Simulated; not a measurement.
Consider the following.

hypothetical GaAs (rock salt), conventional cell a = b = c = 5.315 Å, α = β = γ = 90.00°. The calculation uses the primitive cell of 2 atoms, to which meshes and values per cell refer.

The volume is varied about the relaxed value V₀ at fixed cell shape. Symmetry pins the atoms to their sites.

All values below come from PBE-D3(BJ) (plane waves to 420 eV, PAW, scalar-relativistic). k mesh 15×15×15 (Γ-centred), Fermi-Dirac smearing 0.05 eV. Energies are smeared free energies. Compression counts positive. GaAs was placed on the given prototype; in this space group it isn't among the measured cells at hand, so it is a hypothetical phase, unless it forms under other conditions; the measured ambient cells at hand have space group No. 216. GaAs was relaxed with its symmetry unable to fall. The relaxation of GaAs began in Pnma and ended in this group. ΔE is measured from the relaxed starting cell.

The scan covers V/V₀ from 0.900 to 1.100 in 13 points.

Problem. What is the fitted pressure derivative B₀′?

Solution. 4.7.

Problem. What bulk modulus B₀ follows from a third-order Birch-Murnaghan fit?

Solution. 79.5 GPa.

(Under strain, the slope of the energy per volume gives the stress and its curvature an elastic modulus.)
